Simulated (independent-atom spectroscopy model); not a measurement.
k-ratios are calculated against notional pure-element standards by Monte Carlo with 8000 tracks; absorption is included, secondary fluorescence is not, and H to Be give no line.

Task: At 15 keV and take-off angle 40° a compound of density 5.645 g/cm³ gives the k-ratios Mn Kα 0.125, Sb Lα 0.249, Se Lα 0.220, I Lα 0.262. It holds only these elements. What is its simplest formula?

Result: The composition follows by iterating the matrix correction: MnSbSe₂I, with mass fractions Mn 11.9 %, Sb 26.4 %, Se 34.2 %, I 27.5 %. The matrix corrections, mass fraction over k-ratio, are Mn 0.95, Sb 1.06, Se 1.56, I 1.05; the escaping fractions of the generated X-rays are Mn 0.92, Sb 0.89, Se 0.47, I 0.91.

Run: 0.75 s of CPU time on 1 thread of Intel(R) Xeon(R) Processor @ 2.60GHz (shared host), peak memory 0.87 GiB. The time includes the standards where they had not yet been cached.
